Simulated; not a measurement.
**Profile along the Ni–Ni line in hypothetical Ni (simple cubic)**

hypothetical Ni (simple cubic)

```xyz
1
Lattice="2.2891 0.0000 0.0000 0.0000 2.2891 0.0000 0.0000 0.0000 2.2891" Properties=species:S:1:pos:R:3 pbc="T T T"
Ni     0.0000     0.0000     0.0000
```

Fields along a shortest Ni–Ni line of a {100} plane (2.29 Å), from Ni to Ni, interpolated on the slice's grid (step about 0.1 Å). Level of theory: PBEsol (plane waves to 420 eV, PAW, scalar-relativistic). k mesh 20×20×20. Inside the PAW spheres the values are not all-electron values, and peaks at nuclei hang on which shells count as valence. Ni was placed on the given prototype; in this space group it isn't among the measured cells at hand, so it is a hypothetical phase, unless it forms under other conditions; the measured ambient cells at hand have space group No. 225. Ni was relaxed with its symmetry unable to fall. Relaxed Ni ends ferromagnetic. The magnetic order is the one the run started from; other orders were not tried.

```tsv
distance from Ni (Å)	valence electron density (e/Å³)	spin density, up minus down (e/Å³)	electron localisation function	ELF of the up spins	ELF of the down spins
0.00	60.77	2.21	x	x	x
0.23	37.44	1.30	x	x	x
0.46	10.30	0.27	x	x	x
0.69	2.12	0.04	0.25	0.24	0.25
0.92	0.61	0.01	0.20	0.19	0.20
1.15	0.44	0.00	0.23	0.21	0.24
1.37	0.61	0.01	0.20	0.19	0.20
1.60	2.12	0.04	0.25	0.24	0.25
1.83	10.30	0.27	x	x	x
2.06	37.44	1.30	x	x	x
2.29	60.77	2.21	x	x	x
```

x: too close to a nucleus for the ELF to mean much.

Density on the Ni–Ni line (2.29 Å) at its midpoint: 0.44 e/Å³. ELF at that point: 0.23.
